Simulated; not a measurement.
**How far is this AlZn from the hull?**

Computed with an electronic-structure code, DFT PBE, scalar-relativistic, plane waves, PAW. All cells share a 420 eV cutoff and Γ-centred k meshes spaced at most about 0.3 Å⁻¹ (about 0.25 or finer for metals, 2π included). No spin polarisation.

Energies over the elements count from the elements' standard structures at the same level, with no fitted energy shifts.

Temperature and zero-point effects are left out.

The competitors are the elements and 2 reference phases of this chemical system (from databases or known types: Al2Zn, AlZn3), relaxed at the same level; other known phases may be missing.

The candidate was reached from: NiAs type (P6_3/mmc).

```cif
data_structure
_symmetry_space_group_name_H-M 'P6_3/mmc'
_symmetry_Int_Tables_number 194
_cell_length_a 4.0730
_cell_length_b 4.0730
_cell_length_c 4.9161
_cell_angle_alpha 90.000
_cell_angle_beta 90.000
_cell_angle_gamma 120.000
_cell_volume 70.63
loop_
_atom_site_label
_atom_site_type_symbol
_atom_site_symmetry_multiplicity
_atom_site_Wyckoff_symbol
_atom_site_fract_x
_atom_site_fract_y
_atom_site_fract_z
_atom_site_occupancy
Al1 Al 2 c 0.33333 0.66667 0.25000 1
Zn1 Zn 2 a 0.00000 0.00000 0.00000 1
```

Question: Is it stable, and against what?

Answer: Not stable. Its formation energy is 0.117 eV/atom. The lowest competing mixture at this composition is this:

```csv
phase,space group,source,share of atoms,ΔE_f (eV/atom)
Al,-,element,0.5000,0.000
Zn,-,element,0.5000,-0.0039
```

The lowest database cell of Zn (-0.0039) lies slightly below the reference, hence the non-zero entry.

The mixture lies at -0.002 eV/atom, and the candidate lies 119 meV/atom above it. The candidate matches no cell in the subsets of the Crystallography Open Database and the Materials Project at hand. It is metastable at best. Whether it is a true minimum wasn't tested by phonons. It has the nickel arsenide type.
